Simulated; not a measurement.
Relaxed MoS2 (3R-MoS2 type, space group R3m):

```yaml
crystal:
  lattice:
    - [1.55780, 0.89940, 5.78545]
    - [-1.55780, 0.89940, 5.78545]
    - [0.00000, -1.79879, 5.78545]
  atoms:
    - { symbol: Mo, position: [0.00004, 0.00004, 0.00004] }
    - { symbol: S, position: [0.75647, 0.75647, 0.75647] }
    - { symbol: S, position: [0.57679, 0.57679, 0.57679] }
```

In this cell atom 3 (S, nearest neighbour Mo at 2.381 Å; its periodic images, 3.1 Å or more away, move with it) is moved by s along Cartesian [110], unit vector (0.707, 0.707, 0.000); all other atoms and the cell stay fixed.

Method: PBEsol-D3(BJ) (plane waves to 420 eV, PAW, scalar-relativistic). k mesh 10×10×10 (Γ-centred), Fermi-Dirac smearing 0.05 eV. E stands for the smeared free energy. MoS2 is run without spin polarisation. MoS2 was relaxed with its symmetry unable to fall. This is one of several known forms of MoS2; the measured ambient cells at hand have space group No. 194. The zero of ΔE is the undisplaced structure.

```csv
s (Å),ΔE (meV/cell)
-0.480,1327
-0.384,843
-0.288,468
-0.192,204
-0.096,50
0.000,0
0.096,47
0.192,182
0.288,394
0.384,669
0.480,withheld
```

Question: Fit a polynomial form (powers 2, 3, 4) to the given rows and predict ΔE at s = 0.480.

Answer: Least squares on the 10 given rows: ΔE = (5296)·s² + (-1533)·s³ + (-1173)·s⁴, in meV/cell with s in Å; root-mean-square residual 0.5 meV/cell. At 0.480 the fit gives 988 meV/cell; the calculation gives 994 meV/cell, so the extrapolation is off by -6 (-0.6 %). The quadratic term alone would give 1220 meV/cell.

(A displaced cell: forces are minus the slopes of the energy, force constants its curvatures, and phonons follow from these.)
